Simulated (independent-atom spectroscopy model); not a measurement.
Electron backscattering and penetration of Li₂Ga

Material: Li₂Ga, density 2.923 g/cm³ (from a cell in the Crystallography Open Database). Monte Carlo simulation with 6000 electron tracks, free-atom Dirac elastic cross sections and the Joy-Luo stopping power; no straggling, secondaries or channelling.

Beam tilt 0° from the normal.

```csv
beam (keV),backscatter coefficient,mean exit energy / beam energy,depth holding 99 % of tracks (nm),median deposition depth (nm),radius holding 90 % of exits (nm)
2,0.26,0.67,84,27,41
5,0.26,0.67,330,110,180
15,0.26,0.67,2000,640,1100
```

Run: 0.57 s of CPU time on 1 thread of Intel(R) Xeon(R) Processor @ 2.60GHz (shared host), peak memory 0.87 GiB.
